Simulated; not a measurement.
# (In,Tl) mixing in the structure of In

Method: DFT PBEsol, scalar-relativistic, plane waves, PAW. Run with 420 eV cutoff, 8×6×6 k-mesh, Gaussian smearing of 0.10 eV, no spin polarisation.

The relaxed crystal:

```
CELL_PARAMETERS angstrom
0.00000 0.00000 -5.20940
-5.07492 -2.93001 0.00000
0.00000 5.86001 0.00000
ATOMIC_POSITIONS crystal
In 0.75000 0.66667 0.66667
In 0.75000 0.00000 0.33333
In 0.75000 0.33333 0.00000
In 0.25000 0.33333 0.33333
In 0.25000 0.66667 0.00000
In 0.25000 0.00000 0.66667
```

Tl takes some of the 6 In sites (atoms counted from 1 in the order above); cell and atoms are relaxed within the symmetry of each ordered start. The mixing energy is per mixed site over the two end members in this structure and cell, which needn't be the stable phases, so a gain doesn't show that the mixture is stable. These are small ordered cells, not random alloys.

Spin–orbit coupling is left out, which can shift energies with elements as heavy as these.

Q: Give the relaxed cell with Tl on sites 1 2 3.

A:
```
CELL_PARAMETERS angstrom
0.00000 0.00000 -5.26810
-5.18995 -2.99642 0.00000
0.00000 5.99284 0.00000
ATOMIC_POSITIONS crystal
Tl 0.75000 0.66667 0.66667
Tl 0.75000 0.00000 0.33333
Tl 0.75000 0.33333 0.00000
In 0.25000 0.33333 0.33333
In 0.25000 0.66667 0.00000
In 0.25000 0.00000 0.66667
```
Mixing energy 9.4 meV/site, space group P-6m2 (187).

Cost: 7 runs of about 15 core-minutes in all, on Arm Neoverse V2 (shared hosts).